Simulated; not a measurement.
CdSiP2 (chalcopyrite, I-42d) under volume change, the unnamed program at the LDA level (PAW), shape and atoms relaxed at each volume.

| V (Å³/atom) | E − E(relaxed) (meV/atom) | P (GPa) | gap on the k-mesh (eV) |
|---|---|---|---|
| 18.566 | 53.9 | 10.24 | 0.94 |
| 19.178 | 22.6 | 6.25 | 1.04 |
| 19.790 | 5.3 | 2.87 | 1.13 |
| 20.402 | 0.0 | 0.00 | 1.20 |
| 21.014 | ___ | ___ | ___ |
| 21.626 | 18.1 | -4.49 | 1.33 |
| 22.238 | ___ | ___ | ___ |

Q: What belongs in the gaps?

A: 
- 21.014, E − E(relaxed) (meV/atom): 4.8
- 21.014, P (GPa): -2.43
- 21.014, gap on the k-mesh (eV): 1.27
- 22.238, E − E(relaxed) (meV/atom): 38.6
- 22.238, P (GPa): -6.23
- 22.238, gap on the k-mesh (eV): 1.37

Q: What does a third-order Birch–Murnaghan fit give for V₀, B₀ and B′?

A: V₀ = 20.40 Å³/atom, B₀ = 87.8 GPa, B′ = 4.5.

Q: How does the gap respond to pressure near equilibrium?

A: dE_g/d ln V ≈ 2.4 eV, so dE_g/dP = −(dE_g/d ln V)/B₀ ≈ -27 meV/GPa (for the gap sampled on this mesh).

Symmetry was held in the LDA relaxation. Scalar-relativistic: spin–orbit coupling is off unless named, which matters more the heavier the elements.

Potentials: the later of the program's two PAW sets.
